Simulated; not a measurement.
**Hypothetical Au (diamond): energy over volume and axial ratio**

hypothetical Au (diamond)

```cif
data_Au8
_chemical_formula_sum 'Au8'
_space_group_name_H-M_alt 'Fd-3m :1'
_space_group_IT_number 227
_space_group_name_Hall 'F 4d 2 3 -1d'
_cell_length_a 6.16172
_cell_length_b 6.16172
_cell_length_c 6.16172
_cell_angle_alpha 90.000
_cell_angle_beta 90.000
_cell_angle_gamma 90.000
loop_
_atom_site_label
_atom_site_type_symbol
_atom_site_symmetry_multiplicity
_atom_site_Wyckoff_symbol
_atom_site_fract_x
_atom_site_fract_y
_atom_site_fract_z
_atom_site_occupancy
Au1 Au 8 a 0.00000 0.00000 0.00000 1
```
(The calculation used a cell of 2 atoms; values per cell refer to that cell.)

Grid over V/V₀ and (c/a)/(c/a)₀, subscript 0 meaning the relaxed cell; the conventional c axis lies along z; no internal relaxation.

Computed with PBE (plane waves to 420 eV, PAW, scalar-relativistic). k mesh 13×13×13 (Γ-centred), Fermi-Dirac smearing 0.05 eV. Energies are smeared free energies. Stress and pressure are positive under compression. With partly filled bands, the response to shear is sensitive to the k mesh, so small differences along c/a are uncertain. Au was placed on the diamond prototype; in this space group it isn't among the measured cells at hand, so it is a hypothetical phase, unless it forms under other conditions; the measured ambient cells at hand have space group No. 225. Au was relaxed with its symmetry unable to fall. Spin-orbit coupling is left out, though Au is heavy. ΔE is measured from the relaxed starting cell.

ΔE (meV/atom), with V/V₀ across and (c/a)/(c/a)₀ down:

```
(c/a)/(c/a)₀ \ V/V₀  0.920  0.960  1.000  1.040  1.080
-------------------  -----  -----  -----  -----  -----
0.960                   35      7     -1      7     26
0.980                   37      8      0      7     26
1.000                   37      9      0      7     26
1.020                   37      8      0      7     26
1.040                   36      7     -1      7     26
```

σzz (GPa), with V/V₀ across and (c/a)/(c/a)₀ down:

```
(c/a)/(c/a)₀ \ V/V₀  0.920  0.960  1.000  1.040  1.080
-------------------  -----  -----  -----  -----  -----
0.960                  5.0    2.0   -0.3   -2.0   -3.3
0.980                  5.3    2.2   -0.1   -1.9   -3.2
1.000                  5.6    2.4    0.0   -1.8   -3.2
1.020                  5.9    2.6    0.1   -1.8   -3.2
1.040                  6.1    2.7    0.1   -1.8   -3.3
```

What the scan shows:

```
Item                                                                                              Value
-----------------------------------------------------  ------------------------------------------------
Shear modulus C′ = (C11 − C12)/2 (fit, atoms clamped)                                          -3.6 GPa
Lowest place on the grid                               V/V₀ = 1.000, (c/a)/(c/a)₀ = 0.960 (-1 meV/atom)
Highest place on the grid                              V/V₀ = 0.920, (c/a)/(c/a)₀ = 1.000 (37 meV/atom)
```

The 25 points together took about 5 core-minutes (a rough figure).

(A scan under strain: stresses follow from slopes of the energy per volume, elastic moduli from its curvatures.)
